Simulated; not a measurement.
Data:

KNbO₃:
```cif
data_KNbO3
_chemical_formula_sum 'K1 Nb1 O3'
_space_group_name_H-M_alt 'P 1'
_space_group_IT_number 1
_cell_length_a 4.06391
_cell_length_b 4.06391
_cell_length_c 4.06391
_cell_angle_alpha 89.793
_cell_angle_beta 89.793
_cell_angle_gamma 89.793
loop_
_space_group_symop_operation_xyz
  'x, y, z'
loop_
_atom_site_label
_atom_site_type_symbol
_atom_site_fract_x
_atom_site_fract_y
_atom_site_fract_z
_atom_site_occupancy
K1 K 0.98756 0.98756 0.98756 1
Nb1 Nb 0.50090 0.50090 0.50090 1
O1 O 0.96460 0.47021 0.47021 1
O2 O 0.47021 0.96460 0.47021 1
O3 O 0.47021 0.47021 0.96460 1
```

This is the PBE-relaxed structure.

**Question.** All from DFT-PBE with PAW potentials, unless another level is named. Estimate the smallest direct gap on the standard path.

**Answer.** 3.40 eV.

**Question.** Next, the hole effective mass?

**Answer.** 1.4, 1.4, 2.6 mₑ (principal values).

**Question.** Next, the formation energy from the elements (no fitted shifts)?

**Answer.** -242 kJ/mol-atom.

Space group R3m. This is a known low-temperature phase of the composition, computed here at zero pressure and temperature. The PBE relaxation kept the symmetry of its start; of distortions, only those at the zone centre were tested. The run is not spin-polarised. The references are the lowest solids computed at this level, not always the standard phases (solids in place of the gases). Spin–orbit coupling is left out wherever it is not named.

Potentials: the later of the program's two PAW sets.
